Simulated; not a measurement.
LaCl$_{3}$:
```xyz
8
Lattice="7.5476 0.0000 0.0000 -3.7738 6.5364 0.0000 0.0000 0.0000 4.3791" Properties=species:S:1:pos:R:3 pbc="T T T"
La     3.7738     2.1788     3.2843
La     0.0000     4.3576     1.0948
Cl     1.9778     4.5527     3.2843
Cl     1.7960     1.9837     1.0948
Cl     4.5937     3.9892     1.0948
Cl    -0.8199     2.5473     3.2843
Cl    -1.1579     5.9729     3.2843
Cl     4.9317     0.5636     1.0948
```

Relaxed with r²SCAN. Special points in fractions of this cell's reciprocal vectors: Γ (0.000, 0.000, 0.000); M (0.500, 0.000, 0.000); K (0.333, 0.333, 0.000); A (0.000, 0.000, 0.500); L (0.500, 0.000, 0.500); H (0.333, 0.333, 0.500).

Task: List the band energies nearest the valence-band maximum at these points for DFT-r²SCAN with PAW potentials.

Result: In eV from the valence-band maximum; about four levels below and three above (degenerate sets whole), none deeper than 8.9 eV; points with the same levels are listed once.

| k | below | above |
|---|---|---|
| Γ | -0.45 -0.11 -0.03 -0.03 | 4.39 4.43 4.43 |
| M | -0.62 -0.57 -0.31 0.00 | 4.42 4.42 4.43 |
| K | -0.72 -0.72 -0.36 -0.16 -0.16 | 4.42 4.42 4.43 |
| A | -0.46 -0.46 -0.46 -0.46 | 4.34 4.34 4.51 4.51 4.51 4.51 |
| L | -0.45 -0.45 -0.28 -0.28 | 4.38 4.38 4.47 4.47 |
| H | -0.43 -0.43 -0.30 -0.30 | 4.38 4.38 4.47 4.47 |

Space group P6_3/m. The workflow started from a Materials Project entry (that database holds measured and hypothetical structures alike); the Crystallography Open Database copy checked does not list it. Its standing as an ambient phase is unchecked. The cell was relaxed with r²SCAN under the symmetry of its start; whether a distortion lowers the energy is not shown. Scalar-relativistic: spin–orbit coupling is off unless named, which matters more the heavier the elements.

Potentials: the later of the program's two PAW sets.
